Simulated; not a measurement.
LuPt$_{3}$:
```
LuPt3
1.0
    4.05100     0.00000     0.00000
    0.00000     4.05100     0.00000
    0.00000     0.00000     4.05100
Pt Lu
3 1
Direct
  0.00000   0.50000   0.50000
  0.50000   0.00000   0.50000
  0.50000   0.50000   0.00000
  0.00000   0.00000   0.00000
```

Relaxed with r²SCAN. Special points in fractions of this cell's reciprocal vectors: Γ (0.000, 0.000, 0.000); X (0.000, 0.500, 0.000); M (0.500, 0.500, 0.000); R (0.500, 0.500, 0.500).

**Question.** List the band energies nearest the Fermi level at these points for r²SCAN (plane waves, PAW).

**Answer.** In eV from the Fermi level; about four levels below and three above (degenerate sets whole), none deeper than 8.9 eV; points with the same levels are listed once.

| k | below | above |
|---|---|---|
| Γ | -2.74 -2.74 -2.74 -1.10 -1.10 -0.09 | 0.45 0.45 0.45 |
| X | -1.86 -1.86 -1.86 -0.85 | 0.46 2.72 2.72 |
| M | -2.27 -2.27 -1.59 -1.53 -1.08 | 1.95 1.95 3.83 3.83 |
| R | -2.76 -2.76 -2.76 -2.22 -2.22 | 0.01 0.01 0.01 0.01 |

Space group Pm-3m (Cu3Au type). The workflow started from an entry of the Crystallography Open Database (COD). Whether it is the stable phase at ambient conditions was not checked. The cell was relaxed with r²SCAN under the symmetry of its start; whether a distortion lowers the energy is not shown. The run is not spin-polarised. Spin–orbit coupling is left out wherever it is not named.

Potentials: the later of the program's two PAW sets.
